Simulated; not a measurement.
WO3:
Space group Pm-3m (No. 221); a = 3.8262 Å, b = 3.8262 Å, c = 3.8262 Å, α = 90.00°, β = 90.00°, γ = 90.00°

| atom | site | symmetry | x | y | z |
|---|---|---|---|---|---|
| W | 1a | m-3m | 0.0000 | 0.0000 | 0.0000 |
| O | 3d | 4/mm.m | 0.0000 | 0.0000 | 0.5000 |

This is the PBE-relaxed structure.

Q: All from DFT-PBE with PAW potentials, unless another level is named. Predict the highest zone-centre frequency (without LO–TO term).

A: 552 cm⁻¹.

Q: Predict the bulk modulus (Birch–Murnaghan fit).

A: 233 GPa.

The cell is a constructed one: a structure type filled with these elements; the Crystallography Open Database copy checked does not list it. COD files the formula under space group No. 2, 14, 62, 129, 130, 191, so this cell is another polymorph or a model. Its standing as an ambient phase is unchecked. The cell was relaxed with PBE under the symmetry of its start. At this level the phase is dynamically unstable (imaginary phonons). No spin polarisation was allowed. No Hubbard U is applied. Scalar-relativistic: spin–orbit coupling is off unless named, which matters more the heavier the elements.

Potentials: the later of the program's two PAW sets.
